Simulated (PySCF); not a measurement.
A molecule has these computed properties:

* **mean static polarisability (PBE/def2-TZVPD, PySCF; gas phase, geometry r2SCAN-D4/def2-SVP)**: 88.9 bohr³
* **mean static polarisability (r2SCAN/def2-TZVPD, PySCF; gas phase, geometry r2SCAN-D4/def2-SVP)**: 86.1 bohr³
* **dipole moment (r2SCAN/def2-TZVPD, PySCF; gas phase, geometry B3LYP-D3(BJ)/def2-SVP)**: 2.72 D
* **mean static polarisability (r2SCAN/def2-TZVPD, PySCF; gas phase, geometry B3LYP-D3(BJ)/def2-SVP)**: 86.7 bohr³
* **highest occupied level (PBE/def2-TZVPD, PySCF; gas phase, geometry r2SCAN-D4/def2-SVP)**: -7.57 eV
* **orbital gap (r2SCAN/def2-TZVPD, PySCF; gas phase, geometry r2SCAN-D4/def2-SVP)**: 5.09 eV
* **highest occupied level (r2SCAN/def2-TZVPD, PySCF; gas phase, geometry B3LYP-D3(BJ)/def2-SVP)**: -7.88 eV
* **dipole moment (r2SCAN/def2-TZVPD, PySCF; gas phase, geometry r2SCAN-D4/def2-SVP)**: 2.69 D
* **orbital gap (PBE/def2-TZVPD, PySCF; gas phase, geometry r2SCAN-D4/def2-SVP)**: 4.64 eV

Question: Identify it.
A) Cl3Sb (SMILES [Cl][Sb]([Cl])[Cl])
B) Cl2Sb+ (SMILES [Cl][Sb+][Cl])
C) H3Sb (SMILES [SbH3])
D) Cl2Se (SMILES Cl[Se]Cl)

Answer: A, Cl3Sb (SMILES [Cl][Sb]([Cl])[Cl]). The others differ: H3Sb (SMILES [SbH3]) has mean static polarisability 48.3 bohr³ (PBE/def2-TZVPD, PySCF; gas phase, geometry B3LYP-D3(BJ)/def2-TZVPD) and orbital gap 5.53 eV (PBE/def2-TZVPD, PySCF; gas phase, geometry B3LYP-D3(BJ)/def2-TZVPD); Cl2Sb+ (SMILES [Cl][Sb+][Cl]) has highest occupied level -13.68 eV (PBE/def2-TZVPD, PySCF; gas phase, geometry PBE0-D3(BJ)/def2-TZVP) and orbital gap 2.83 eV (PBE/def2-TZVPD, PySCF; gas phase, geometry PBE0-D3(BJ)/def2-TZVP); Cl2Se (SMILES Cl[Se]Cl) has orbital gap 2.29 eV (PBE/def2-TZVPD, PySCF; gas phase, geometry ωB97X-D3(BJ)/def2-TZVP) and mean static polarisability 59.7 bohr³ (PBE/def2-TZVPD, PySCF; gas phase, geometry ωB97X-D3(BJ)/def2-TZVP).
